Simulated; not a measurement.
**Question.** Free-standing sheets of Ti2CO2, M2XT2 MXene (fcc sites)-type layer and WAs4Si2, MA2Z4 (prismatic core, outer Z over the empty site)-type layer are relaxed with DFT-PBE with PAW potentials. Aligned at the vacuum level, what band offsets and what type of junction result?

**Answer.** Ti2CO2: VBM -5.80, CBM -5.46 eV; WAs4Si2: VBM -4.64, CBM -4.16 eV. Valence offset 1.15 eV (WAs4Si2 higher), conduction offset 1.30 eV (Ti2CO2 lower): type III (broken gap).

Mismatch of the primitive lattice constants: 3.029 against 3.623 Å, 16.4 %.

Natural alignment of Kohn–Sham levels: no interface dipole, strain or quasiparticle shift.

All cells were relaxed under the symmetry of their starts (and spin orders); stability against distortions was not tested throughout. Rows with no word on spin ran without spin polarisation. Spin–orbit coupling is left out wherever it is not named. Constructed layers (a layer type filled with these elements): Ti2CO2, M2XT2 MXene (fcc sites)-type layer; WAs4Si2, MA2Z4 (prismatic core, outer Z over the empty site)-type layer.

Potentials: the later of the program's two PAW sets.
